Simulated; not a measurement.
A run. Input:

Input:
```yaml
crystal:
  lattice:
    - [0.0, 3.3803345721, 3.3803345721]
    - [3.3803345721, 0.0, 3.3803345721]
    - [3.3803345721, 3.3803345721, 0.0]
  atoms:
    - { symbol: Sn, position: [0.0, 0.0, 0.0] }
    - { symbol: Mg, position: [0.25, 0.25, 0.25] }
    - { symbol: Mg, position: [0.75, 0.75, 0.75] }
kpoints:
  mp_grid: { grid: [6, 6, 6] }
hamiltonian:
  xc: r2scan
  pseudopotentials: { kind: paw }
magnetization: { noncollinear: true, spin_orbit: true }
scf:
  occupations: { method: gaussian, width: 0.01 }
output: { topological_invariants: true }
```

Output (shortened):

```
Pseudopotentials: kind: paw_fr
Pseudopotential: Sn, paw_fr, valence charge 14
Pseudopotential: Mg, paw_fr, valence charge 10
Functional definition: r2SCAN
non-collinear run that drives no moment, with spin-orbit …
Crystal: 3 atoms, lattice volume = 77.252 Å³
Basis set: ecut = 500 eV, 1917 PW (Γ), exchange–correlation on 144×144×144 points (64 copies of the dense FFT grid, shifted against one another)
Bands: 52, of which v1, the nominal top of the filled ones, is band 34 counted from 1 (33 counted from 0)
Symmetry: 48 space group operations + 48 with time reversal
k-points: 16 of 216
Projection manifold: j_resolved (fully-relativistic pseudo-atomic orbitals)
PAW frozen core: Sn, regenerated for the run's functional
PAW frozen core: Mg, regenerated for the run's functional
Initial density: superposition of atomic densities (chi_scale 0.1, normalization cell, long waves kept (reshape's long-wave potential 0.00 eV rms))
Initial wavefunctions: pseudopotential atomic-orbital guess
Eigensolver: davidson
Functional: x = r2scan, c = r2scan; τ floored in thin density (d = 2e-4 eV/Å³)
iter 1 solved again at ethr=1.56e-3 eV; its pass at ethr=3.10e-3 eV (dr2=5.29e-1 eV) is discarded
SCF iter   1: F=—  HF=-9881.661114 eV  |F-HF|=—  |Δ(HF+E_count)|=         —  Δρ=3.10e-2  dr2=5.27e-1  dr2_τ=1.80e-3  dr2_m=0.00e0 (ungated)  ethr=1.56e-3  |M|=0.00e0 ∫|m|=0.00e0 μB  |m|>n=0.0e0 m-floor=0.0e0 τ_xc=0.0e0  β_m=0.30  ⟨swp⟩=3.2  Hψ=2666  notcnv=0
all-band conjugate gradients solve this SCF's bands
preconditioner: auto → none
SCF iter   2: F=—  HF=-9881.743816 eV  |F-HF|=—  |Δ(HF+E_count)|=   8.27e-2  Δρ=1.99e-2  dr2=2.20e-1  dr2_τ=1.27e-3  dr2_m=0.00e0 (ungated)  ethr=1.55e-3  |M|=0.00e0 ∫|m|=0.00e0 μB  |m|>n=0.0e0 m-floor=0.0e0 τ_xc=0.0e0  β_m=0.53  ⟨swp⟩=3.4  Hψ=701  notcnv=0  defer=2
SCF iter   3: F=—  HF=-9881.852232 eV  |F-HF|=—  |Δ(HF+E_count)|=   1.08e-1  Δρ=4.11e-3  dr2=9.15e-3  dr2_τ=7.28e-5  dr2_m=0.00e0 (ungated)  ethr=6.47e-4  |M|=0.00e0 ∫|m|=0.00e0 μB  |m|>n=0.0e0 m-floor=0.0e0 τ_xc=0.0e0  β_m=0.61  ⟨swp⟩=3.6  Hψ=821  notcnv=0  defer=14
SCF iter   4: F=—  HF=-9881.861263 eV  |F-HF|=—  |Δ(HF+E_count)|=   9.03e-3  Δρ=5.90e-4  dr2=1.39e-4  dr2_τ=4.12e-7  dr2_m=0.00e0 (ungated)  ethr=2.69e-5  |M|=0.00e0 ∫|m|=0.00e0 μB  |m|>n=0.0e0 m-floor=0.0e0 τ_xc=0.0e0  β_m=0.72  ⟨swp⟩=3.6  Hψ=731  notcnv=0  defer=14
SCF iter   5: F=—  HF=-9881.861370 eV  |F-HF|=—  |Δ(HF+E_count)|=   1.07e-4  Δρ=5.21e-5  dr2=1.26e-6  dr2_τ=4.54e-8  dr2_m=0.00e0 (ungated)  ethr=4.08e-7  |M|=0.00e0 ∫|m|=0.00e0 μB  |m|>n=0.0e0 m-floor=0.0e0 τ_xc=0.0e0  β_m=0.72  ⟨swp⟩=2.0  Hψ=690  notcnv=0  defer=14
SCF iter   6: F=—  HF=-9881.861362 eV  |F-HF|=—  |Δ(HF+E_count)|=   8.13e-6  Δρ=1.30e-5  dr2=5.99e-8  dr2_τ=4.45e-10  dr2_m=0.00e0 (ungated)  ethr=2.94e-10  |M|=0.00e0 ∫|m|=0.00e0 μB  |m|>n=0.0e0 m-floor=0.0e0 τ_xc=0.0e0  β_m=0.81  ⟨swp⟩=7.6  Hψ=1735  notcnv=0…
SCF iter   7: F=-9881.861362 eV  HF=-9881.861362 eV  |F-HF|=3.56e-9  |Δ(HF+E_count)|=   2.16e-7  Δρ=1.59e-6  dr2=1.97e-9  dr2_τ=7.63e-12  dr2_m=0.00e0 (ungated)  ethr=1.76e-10  |M|=0.00e0 ∫|m|=0.00e0 μB  |m|>n=0.0e0 m-floor=0.0e0 τ_xc=0.0e0  ⟨swp⟩=1.1  Hψ=1180  notcnv=0
Converged-ψ floor refinement (derivative, response, wavefunction or occupation consumer): ⟨swp⟩=9.6  Hψ=3563  notcnv=0
SCF 1 converged in 7 iterations: F = -9881.861362 eV  dr2 = 1.97e-9
NSCF: frozen V_eff on 28 k-points
SCF converged after 7 iterations
Magnetization: |M| = 0.0000 μB,  M = (+0.0000, +0.0000, +0.0000) μB
Absolute magnetization: 0.0000 μB (∫|m|)
  site 0: m = (+0.0000, +0.0000, +0.0000) μB, |m| = 0.0000 μB  (R = 1.21 Å)
  site 1: m = (+0.0000, +0.0000, +0.0000) μB, |m| = 0.0000 μB  (R = 1.21 Å)
  site 2: m = (+0.0000, +0.0000, +0.0000) μB, |m| = 0.0000 μB  (R = 1.21 Å)
Free energy (F): -9881.861362 eV
Harris-Foulkes:  -9881.861362 eV  (|F-HF|=3.56e-9)
Internal energy: -9881.861359 eV  (E = F + TS)
E sigma→0 (E₀):  -9881.861360 eV
Entropy (-TS):   -0.000003 eV (-0.001 meV/atom)
Fermi energy:    7.121051 eV
--- Per-component energies (eV) ---
  E_band       = -863.885792
  E_kinetic    = 338.361699
  E_local      = -4392.053803  (includes V_loc(G=0)·N_el)
  E_nonlocal   = 159.147424
  E_hartree    = 1828.480580
  E_xc         = -428.382181
  E_vxc        = -182.464945  (∫ρ·V_xc dr)
  E_paw        = -4744.206316  (= ΣΔE_a)
  E_vpaw       = -455.623799  (= ΣTr[D̂ρ^β])
  E_aug_tail   = -0.000003  (compensation charges beyond the density's cutoff)
  E_vtau       = 11.786606  (kinetic-family band-sum trace: ∫τ·v_τ [+ j·A + Jᵃ·Aᵃ] dr)
  E_ewald      = -2643.900992
  E_core_change = 0.692233  (= ΣΔE_core)
  E_smearing   = -0.000003  (= −TS)
  E_closure    = 0.000000  (closes the sum)
  Σ components = -9881.861362   (vs F -9881.861362, Δ=0.00e0)
  [band-id]    e_kinetic+e_local+e_nonlocal+2·e_hartree+e_vxc+e_vpaw+e_augmentation_tail+e_vtau = -863.885661   (vs E_band -863.885792, Δ=1.31e-4)
--- Band table (eV; the first three rows and the last of 16) ---
  k-point 0: bands = ["-72.5859", "-72.5859", "-72.5847", "-72.5847", "-37.8816", "-37.8816", "-37.8742", "-37.8742", "-37.5921", "-37.5921", "-37.5921", "-37.5921", "-37.5845", "-37.5845", "-37.5845", "-37.5845", "-15.1346", "-15.1346", "-15.1346", "-15.1346", "-14.1164", "-14.1164", "-14.0884", "-14.0884", "-14.0884", "-14.0884", "-2.5336", "-2.5336", "6.6141", "6.6141", "7.1020", "7.1020", "7.1020", "7.1020", "8.9691", "8.9691", "9.3509", "9.3509", "9.3509", "9.3509", "9.3594", "9.3594", "11.8993", "11.8993", "12.6995", "12.6995", "12.6995", "12.6995", "13.4449", "13.4449", "13.4802", "13.4802"]
  k-point 1: bands = ["-72.5858", "-72.5858", "-72.5848", "-72.5848", "-37.8811", "-37.8811", "-37.8747", "-37.8747", "-37.5916", "-37.5916", "-37.5916", "-37.5916", "-37.5850", "-37.5850", "-37.5850", "-37.5850", "-15.1344", "-15.1344", "-15.1340", "-15.1340", "-14.1156", "-14.1156", "-14.0886", "-14.0886", "-14.0874", "-14.0874", "-2.2972", "-2.2972", "5.0839", "5.0839", "6.4970", "6.4970", "6.7752", "6.7752", "8.7672", "8.7672", "9.7909", "9.7909", "9.8087", "9.8087", "10.9222", "10.9222", "11.7227", "11.7227", "11.7365", "11.7365", "12.5902", "12.5902", "13.6001", "13.6001", "15.3513", "15.3513"]
  k-point 2: bands = ["-72.5856", "-72.5856", "-72.5850", "-72.5850", "-37.8797", "-37.8797", "-37.8761", "-37.8761", "-37.5903", "-37.5903", "-37.5902", "-37.5902", "-37.5865", "-37.5865", "-37.5864", "-37.5864", "-15.1340", "-15.1340", "-15.1326", "-15.1326", "-14.1141", "-14.1141", "-14.0890", "-14.0890", "-14.0854", "-14.0854", "-1.6720", "-1.6720", "2.9846", "2.9846", "6.0865", "6.0865", "6.3558", "6.3558", "8.2638", "8.2638", "9.6758", "9.6758", "9.6870", "9.6870", "11.8015", "11.8015", "12.5628", "12.5628", "12.6309", "12.6309", "13.2931", "13.2931", "16.7600", "16.7600", "17.6321", "17.6321"]
  k-point 15: bands = ["-72.5854", "-72.5854", "-72.5852", "-72.5852", "-37.8786", "-37.8786", "-37.8774", "-37.8774", "-37.5920", "-37.5920", "-37.5907", "-37.5907", "-37.5860", "-37.5860", "-37.5847", "-37.5847", "-15.1331", "-15.1331", "-15.1315", "-15.1315", "-14.1124", "-14.1124", "-14.0866", "-14.0866", "-14.0859", "-14.0859", "-0.6233", "-0.6233", "2.6043", "2.6043", "3.6846", "3.6846", "4.2891", "4.2891", "8.8106", "8.8106", "8.8843", "8.8843", "11.9064", "11.9064", "11.9839", "11.9839", "15.0600", "15.0600", "15.5727", "15.5727", "15.8668", "15.8668", "17.5324", "17.5324", "17.5712", "17.5712"]
  band table: 52 of 52 bands, residual norms ≤ 1.0e-3 eV
--- Topological invariants of the lowest 34 bands, as many as the electrons (of this functional, at the state reached) ---
  Z2 = 0;(000), z4 = 0
  bands 34 and 35 are separated throughout the zone, as estimated from the states at the SCF's k-points
  smallest direct gap kept (no minimum is searched for): 1.8671 eV, known to 2.0e-4 eV, at k = (0.0000, 0.0000, 0.0000) in reciprocal vectors
  plane       ν
  k1 = 0      0
  k1 = 1/2    0
  k2 = 0      0
  k2 = 1/2    0
  k3 = 0      0
  k3 = 1/2    0
```

Cost: roughly 4 core-minutes on shared cores.

Space group Fm-3m (fluorite or antifluorite type). Symmetry was held in the r²SCAN relaxation; of distortions, only those at the zone centre were tested.

Potentials: the later of the program's two PAW sets.

The program is a plane-wave DFT code.
